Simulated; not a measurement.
**How far is this As2O5 from the hull?**

The calculation used DFT PBE, scalar-relativistic, plane waves, PAW. Settings: cutoff 420 eV, Γ-centred meshes spaced at most about 0.3 Å⁻¹ (2π included), Gaussian smearing. No spin polarisation.

Formation energies are uncorrected and refer to the elements' standard structures at the same level (O₂ as a molecule).

These are static total energies at zero pressure. The reference form of As is held partly by dispersion forces, which this level lacks.

The competitors are the elements and 3 reference phases of this chemical system (from databases or known types: As2O3, As2O5, AsO2), relaxed at the same level; other known phases may be missing.

The candidate was reached from: 5-connected net, bridging atoms on its edges, bridges bent, changed on relaxing.

```yaml
crystal:
  lattice:
    - [-2.42322, 2.42322, 4.20657]
    - [2.42322, -2.42322, 4.20657]
    - [2.42322, 2.42322, -4.20657]
  atoms:
    - { symbol: As, position: [0.29345, 0.29345, 0.00000] }
    - { symbol: As, position: [0.70655, 0.70655, 0.00000] }
    - { symbol: O, position: [0.93423, 0.43423, 0.86847] }
    - { symbol: O, position: [0.06577, 0.93423, 0.50000] }
    - { symbol: O, position: [0.43423, 0.56577, 0.50000] }
    - { symbol: O, position: [0.56577, 0.06577, 0.13153] }
    - { symbol: O, position: [0.50000, 0.50000, 0.00000] }
```

Question: Where does it stand against these competitors?

Answer: Not the lowest form: another structure of the same formula lies lower. Its formation energy is -0.799 eV/atom. The lowest competing phase at this composition is this:

```csv
phase,space group,source,share of atoms,ΔE_f (eV/atom)
As2O5,P4_12_12 (No. 92),COD,1.0000,-1.054
```

The candidate lies 0.26 eV/atom above this phase. The candidate matches no cell in the subsets of the Crystallography Open Database and the Materials Project at hand. The margin is far too high for a likely synthesis. Shaken at random and relaxed again it fell by 135 meV/atom, so it probably isn't a firm minimum.
